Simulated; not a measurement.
Screening note. Surface loss at microwave frequencies, Drude damping in the near infrared and electronic heat conduction all follow from the resistivity and the plasma energy of a metal.

The reference row is fcc Al. Frequency 10 GHz, photon energy 1.2 eV, T = 300 K, Lorenz number 2.44×10⁻⁸ WΩ/K². All rows are cubic metals, run without spin polarisation.

Methods, by column: resistivity, plasma energy, N(E_F): PBEsol, Boltzmann equation with harmonic phonons, 300 K, mean over directions.

Whether these are the forms stable at ambient conditions was not checked: LaPt2 (Fd-3m, cF24); Mg2La (Fd-3m, cF24); LaPd3 (Cu3Au type); LaIr2 (Fd-3m, cF24); LaRh2 (Fd-3m, cF24); MgLa (CsCl type). Spin–orbit coupling is left out unless named.

```csv
crystal,ρ (μΩ·cm),ħω_p (eV),N(E_F) (states/eV/atom)
"fcc Al, reference",2.3,12.4,0.40
"LaPt2 (Fd-3m, cF24)",30,3.0,0.34
"Mg2La (Fd-3m, cF24)",65,3.5,0.95
LaPd3 (Cu3Au type),7.5,4.5,0.23
"LaIr2 (Fd-3m, cF24)",51,2.5,0.29
"LaRh2 (Fd-3m, cF24)",28,3.5,0.43
MgLa (CsCl type),41,3.8,1.13
```

Working rules: R_s = √(πfμ₀ρ) = 6.283 mΩ × √(f ρ); ħγ = ħε₀ω_p²ρ = 0.1345 meV × (ħω_p)² ρ; quality = ω/γ; κ_e = L₀T/ρ = 732/ρ.

Task: Work out surface resistance, damping ħγ, Drude quality and electronic κ for Mg2La (Fd-3m, cF24).

Result: 
- R_s = 6.283 × √(10 × 65) = 160 mΩ
- ħγ = 0.1345 × 3.5² × 65 = 107 meV
- Drude quality: 1200/107 = 11
- κ_e = 732/65 = 11 W/(m·K)

Task: Put the candidates in order of Drude quality, highest first.

Result: The same steps for every row:

```csv
crystal,surface resistance (mΩ),damping ħγ (meV),Drude quality,electronic κ (W/(m·K))
"fcc Al, reference",30,47.6,25,320
"LaPt2 (Fd-3m, cF24)",110,36.3,33,24
"Mg2La (Fd-3m, cF24)",160,107,11,11
LaPd3 (Cu3Au type),54,20.4,59,98
"LaIr2 (Fd-3m, cF24)",140,42.9,28,14
"LaRh2 (Fd-3m, cF24)",110,46.1,26,26
MgLa (CsCl type),130,79.6,15,18
```

By Drude quality (highest first): LaPd3 (Cu3Au type) (59 ± 11), LaPt2 (Fd-3m, cF24) (33 ± 6.2) ≈ LaIr2 (Fd-3m, cF24) (28 ± 5.3) ≈ LaRh2 (Fd-3m, cF24) (26 ± 4.9) ≈ fcc Al (25 ± 4.7), MgLa (CsCl type) (15 ± 2.8), Mg2La (Fd-3m, cF24) (11 ± 2.1). The ± follows from allowances picked for this note (resistivity 12 %, plasma energy 4 %, 12 % for the model), carried to first order and added in quadrature; ≈ joins neighbours closer than their two ± added in quadrature. At the edge of that rule, so that a last digit could turn the call: fcc Al and LaPt2 (Fd-3m, cF24). On this figure 2 of 6 candidates do clearly better than the reference.

Task: How does resistivity vary with N(E_F) across these crystals?

Result: The usual expectation is that resistivity rises with N(E_F) (a high density of slow d states gives more final states to scatter into without carrying much current). These rows show that weakly (rank correlation 0.36 over 7 rows); without LaIr2 (Fd-3m, cF24) it is 0.66.

Only phonon scattering is included, so films lose more. Interband absorption, often the larger optical loss, is outside the Drude quality. Resistivities move by up to 12 % from half the mesh. The rows are a sample of cubic metals; oxides, V to Ni (no spin in these runs) and Tl, Pb, Bi were not drawn. Limits of the draw: cubic metals without O, V to Ni, Tl, Pb or Bi. As a rule kept out of such tables: 4f compounds, open-shell compounds run without a Hubbard term, cells found unstable in the tests at hand, cells close to a higher symmetry, and runs set to a pressure or over 12 % in volume from the crystal's fullest run.
